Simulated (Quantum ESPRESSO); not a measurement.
**SiGe (P6₃mc) under strain**

```
GeSi
1.0
    3.90445     0.00000     0.00000
   -1.95223     3.38135     0.00000
    0.00000     0.00000     6.45078
Si Ge
2 2
Direct
  0.66667   0.33333   0.87461
  0.33333   0.66667   0.37461
  0.66667   0.33333   0.50039
  0.33333   0.66667   0.00039
```
The cell comes from the Materials Project (a computed structure). It is SiGe in P6₃mc; whether this form has been observed was not checked. Stability against distortions was not tested.

Isotropic strain: all lattice vectors are scaled together, so the volume changes by about three times as much; fractional positions kept.

Method: field gradients by PBE PAW (JTH datasets; density from pw.x of a modified build of Quantum ESPRESSO, gradients reconstructed from it by a script), 20 Ha, k-mesh 7×7×4 through Γ. Values are those of the named site's first atom. Cores are frozen. Against all-electron runs on small test molecules, this scheme's |Vzz| missed by −6 % on Si. Ge had no test against all-electron runs.

Unchanged cell: Vzz Ge (a.u.) = 0.116.

Problem. How do these values move along the path (lattice scale factor: 0.99, 1.01, 1.02)?

Solution. 
```json
[
 {"lattice scale factor": "0.99", "Vzz Ge (a.u.)": "0.119"},
 {"lattice scale factor": "1", "Vzz Ge (a.u.)": "0.116"},
 {"lattice scale factor": "1.01", "Vzz Ge (a.u.)": "0.112"},
 {"lattice scale factor": "1.02", "Vzz Ge (a.u.)": "0.108"}
]
```
